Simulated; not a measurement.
## Polymorphs of SiBiS2

Level of theory: DFT PBE, scalar-relativistic, plane waves, PAW. All cells share a 420 eV cutoff and Γ-centred k meshes spaced at most about 0.3 Å⁻¹ (about 0.25 or finer for metals, 2π included). No spin polarisation.

Energies over the elements count from the elements' standard structures at the same level, with no fitted energy shifts.

These are static total energies at zero pressure. Only the structures computed here compete, so a lower one can exist. The k mesh leaves some 4 meV/atom of noise in the energy of each metallic cell. No dispersion correction is applied, so the spacing and binding between layers, chains or molecules are poorly described (P6_3/mmc, R-3m, P4/mmm at 27.9 Å³/atom), and this can change margins and order among such cells. Spin–orbit coupling, which can matter for Bi, is left out. In R-3m, P4/mmm at 19.9 Å³/atom, P4/mmm at 20.2 Å³/atom an odd number of electrons in the primitive cell allows no gap without spin; a larger cell or a magnetic state could open one. The reference form of S is held partly by dispersion forces, which this level lacks.

Invented guesses were relaxed alike, and ends that match in structure were merged. ΔE counts from the first row. Coordination counts S atoms around Bi and Si (those within 1.25 times the shortest such distance or 1.15 times the sum of covalent radii, 1.27 where that leaves under three; a plus sign parts nearer from farther groups; the shortest distance is added where it exceeds 1.18 times the sum of covalent radii). The ends were matched against large subsets of the Crystallography Open Database and the Materials Project, so a missing match doesn't prove that a structure is unreported.

```tsv
#	reached from	type and space group	atoms	Å³/atom	coordination	ΔE (meV/atom)	gap on mesh (eV)	in databases
1	GdSnPt2 type (P6_3/mmc)	P6_3/mmc (No. 194)	8	28.0	Si 6, Bi 6+6 from 5.0 Å	0	0.00	no match
2	AgSbTe2 type (R-3m)	R-3m (No. 166)	4	28.0	Si 6, Bi 6+6 from 5.0 Å	2	0.00	no match
3	random cell	P4/mmm (No. 123)	8	27.9	Si 4, Bi 2	483	0.00	no match
4	TiAlAu2 type (P4/mmm)	P4/mmm (No. 123)	4	19.9	Si 8 from 2.9 Å, Bi 8 from 3.0 Å	531	0.00	no match
5	ErAgSn2 type (P4/mmm)	P4/mmm (No. 123)	4	20.2	Si 8 from 3.0 Å, Bi 8	538	0.00	no match
```

The first two are tied within the noise. The first: Space group P6_3/mmc (No. 194), hexagonal, a = 3.301 Å, c = 23.750 Å. Si has 6 S at 2.32 Å; Bi has 6 Bi at 3.30 Å; around S lie 3 Si at 2.32 Å. Its energy over the elements is −0.28 eV/atom. Whether it is stable depends on the other phases of the system, which aren't compared here. An observed structure of this formula, if there is one, may be missing.

```cif
data_structure
_symmetry_space_group_name_H-M 'P 1'
_symmetry_Int_Tables_number 1
_cell_length_a 3.3009
_cell_length_b 3.3009
_cell_length_c 23.7503
_cell_angle_alpha 90.000
_cell_angle_beta 90.000
_cell_angle_gamma 120.000
_cell_volume 224.11
loop_
_atom_site_label
_atom_site_type_symbol
_atom_site_fract_x
_atom_site_fract_y
_atom_site_fract_z
_atom_site_occupancy
Si1 Si 0.00000 0.00000 0.00000 1
Si2 Si 0.00000 0.00000 0.50000 1
Bi1 Bi 0.33333 0.66667 0.25000 1
Bi2 Bi 0.66667 0.33333 0.75000 1
S1 S 0.33333 0.66667 0.55573 1
S2 S 0.66667 0.33333 0.05572 1
S3 S 0.33333 0.66667 0.94427 1
S4 S 0.66667 0.33333 0.44427 1
```

The second: Space group R-3m (No. 166), trigonal, a = 3.301 Å, c = 35.633 Å. Si has 6 S at 2.32 Å; Bi is surrounded by 6 Bi at 3.30 Å; around S lie 3 Si at 2.32 Å. Counting S atoms around Bi and Si, the first and the second both have Si 6, Bi 6+6 from 5.0 Å. Cells relaxed within their symmetry can be saddle points.
